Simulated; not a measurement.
**PaGe2 (AlB2-type structure)**

The computed numbers are results of PBE, scalar-relativistic (collinear spin) in a plane-wave PAW code at 420 eV, 10×10×10 k-mesh, Gaussian smearing of 0.05 eV; PAW files: the program's generated set soft_2.

```
Pa Ge
1.0
     4.34641    0.00000    0.00000
    -2.17321    3.76411    0.00000
     0.00000    0.00000    3.84470
Pa Ge
1 2
Direct
  0.00000 0.00000 0.00000
  0.33333 0.66667 0.50000
  0.66667 0.33333 0.50000
```

The start was a prototype's sites filled with these elements, not a measured cell.

Magnetic state: non-magnetic, site spin moments none.

The cell above was scaled in volume, and shape and atoms were relaxed at each volume within its symmetry. Energies are counted from the cell above.

The cell is relaxed to zero pressure at this level.

| V (Å³/atom) | ΔE (meV/atom) | P (GPa) |
| --- | --- | --- |
| 19.81 | 22.5 | 6.5 |
| 20.13 | 11.7 | 4.6 |
| 20.55 | 2.9 | 2.2 |
| 20.97 | 0.0 | 0.1 |
| 21.39 | ? | ? |
| 21.81 | 9.5 | -3.5 |
| 22.43 | 28.0 | -5.8 |
| 23.06 | 54.4 | -7.6 |

(1) Fill in the withheld row.

(2) What do the points give for the equilibrium volume, the bulk modulus and its pressure derivative (third-order Birch–Murnaghan)?

Answers:

(1) ΔE (meV/atom): 2.4, P (GPa): -1.9.

(2) V0 = 20.98 Å³/atom, B0 = 101 GPa, B0′ = 4.7.

B0·V0 = 100.6 GPa × 20.98 Å³ = 13.17 eV/atom sets the scale: near the minimum ΔE ≈ ½ B0 V0 x², with x = V/V0 − 1, and a pressure of 1.0 GPa squeezes the volume by about 1 %. At the ends of the curve: x = −5.5 % predicts 20.2 meV/atom and the run gives 22.5; x = +10.0 % predicts 65.2 meV/atom and the run gives 54.4. Compression costs more and expansion less than the parabola says, since the crystal stiffens as it shrinks; B0′ measures that.

For elements this heavy, spin–orbit coupling would shift levels and gaps; it isn't included here. The run is a metal.

Cost: 8 of the runs behind this (inputs of 3 atoms) took 44 to 74 s of wall time each (median 56 s), on 2 threads of Arm Neoverse N1. Launch command: `dft run input.yaml --threads 2 --pin off --max-ram 3072MiB --backend cpu --events-out ev --progress --plain --runs-dir out`. The hosts were shared, so the times are rough. The program was a development build.
